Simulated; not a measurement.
# Static calculation, GdAlO3

System: GdAlO$_{3}$, 5 atoms in the cell.

Input (lattice in Å, positions in fractions of it; a bare `kind: paw` takes the build's default datasets)
```yaml
crystal:
  lattice:
    - [3.809576, -0.018016, 0.016159]
    - [-0.018016, 3.749276, -0.025026]
    - [0.016159, -0.025026, 3.749091]
  atoms:
    - { symbol: Gd, position: [0.937704, 0.484441, 1.101843], spin: 7.0 }
    - { symbol: Al, position: [0.420376, -0.029213, 0.593773] }
    - { symbol: O, position: [0.959942, 0.003175, 0.589406] }
    - { symbol: O, position: [0.410526, 0.476106, 0.59856] }
    - { symbol: O, position: [0.414649, -0.024048, 1.102183] }
kpoints:
  mp_grid: { grid: [2, 2, 2] }
hamiltonian:
  xc: pbe
  pseudopotentials: { kind: paw }
  hubbard: { sites: [{ species: Gd, l: f, u_eff: 6.0 }] }
scf:
  occupations: { method: fermi_dirac, width: 0.15 }
output:
  forces: true
  stress: true
  eigenvalues: true
magnetization:
  spin_polarized: true
```

These are results of PBE+U, plane waves, PAW datasets (generated soft set 1) in a development build, not measurements.

Output, in brief

```json
{
 "Plane-wave cutoff used": "420 eV",
 "Pressure": "0.20 GPa",
 "Largest force": "3.546 eV/Å on O3",
 "Smearing term TS": "0.1 meV/atom",
 "Net moment": "7.00 μB",
 "Gap on the mesh": "2.34 eV",
 "Valence electrons": "39",
 "Irreducible k-points": "8",
 "CPU time": "roughly 5 core-seconds on a shared host"
}
```

```csv
atom,Fx (eV/Å),Fy (eV/Å),Fz (eV/Å),moment (μB)
Gd1,0.314,-0.307,0.047,6.94
Al2,1.522,0.551,0.469,0.00
O3,-3.517,-0.431,0.154,-0.01
O4,0.866,0.451,0.059,-0.01
O5,0.808,-0.257,-0.724,-0.01
```
Site moments are counted near each atom and needn't add up to the net moment.

Stress tensor in GPa, compression positive:
```
 1.09  1.96 -1.53
 1.96 -0.19  1.97
-1.53  1.97 -0.30
```

The stress includes the program's correction for the finite plane-wave basis.

The k-mesh is coarse, so these values belong to this mesh and can lie far from the converged ones. A gap read on the mesh is an upper bound of this method's gap, since the mesh can miss a band edge. The cell is a model and need not be the structure known for this compound. Spin–orbit coupling is left out; with heavy elements it can shift the gap and split levels by tenths of an eV. With an open f shell the self-consistent state may not be the lowest one. Semilocal functionals give gaps that mostly lie well below measured ones.
